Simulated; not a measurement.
# MgZn₃S₄ and its competing phases

Method: DFT PBE, scalar-relativistic, plane waves, PAW. Settings: cutoff 420 eV, Γ-centred meshes spaced at most about 0.3 Å⁻¹, and about 0.25 Å⁻¹ or finer for metals (2π included), Gaussian smearing. No spin polarisation.

Formation energies are uncorrected and refer to the elements' standard structures at the same level.

All energies are static (0 K, no zero-point motion). The reference form of S is held partly by dispersion forces, which this level lacks.

The competitors are the elements and 13 reference phases of this chemical system (from databases or known types, among them Mg2Zn, Mg2Zn11, Mg3Zn, Mg5Zn, MgS, MgS2, MgS3, MgZn), relaxed at the same level; some compounds that the Crystallography Open Database lists (Mg21Zn25, Mg4Zn7) aren't among them, so the margin is a lower bound.

The candidate was reached from: Mg and Zn ordered on rock salt sites.

```cif
data_structure
_symmetry_space_group_name_H-M 'P 1'
_symmetry_Int_Tables_number 1
_cell_length_a 5.1378
_cell_length_b 5.1378
_cell_length_c 5.1378
_cell_angle_alpha 90.000
_cell_angle_beta 90.000
_cell_angle_gamma 90.000
_cell_volume 135.62
loop_
_atom_site_label
_atom_site_type_symbol
_atom_site_fract_x
_atom_site_fract_y
_atom_site_fract_z
_atom_site_occupancy
Mg1 Mg 0.00000 0.00000 0.00000 1
Zn1 Zn 0.50000 0.00000 0.50000 1
Zn2 Zn 0.00000 0.50000 0.50000 1
Zn3 Zn 0.50000 0.50000 0.00000 1
S1 S 0.50000 0.50000 0.50000 1
S2 S 0.00000 0.50000 0.00000 1
S3 S 0.50000 0.00000 0.00000 1
S4 S 0.00000 0.00000 0.50000 1
```

Question: Is it stable, and against what?

Answer: Not stable. Its formation energy is -0.731 eV/atom. The lowest competing mixture at this composition is this:

```
phase      space group         source  share of atoms  ΔE_f (eV/atom)
  MgS  Fm-3m (No. 225)  textbook type          0.2500          -1.444
  ZnS  F-43m (No. 216)            COD          0.7500          -0.822
```

The mixture lies at -0.977 eV/atom, and the candidate lies at least 0.25 eV/atom above it. The candidate matches no cell in the subsets of the Crystallography Open Database and the Materials Project at hand. A phase this far over the hull is unlikely to be made.
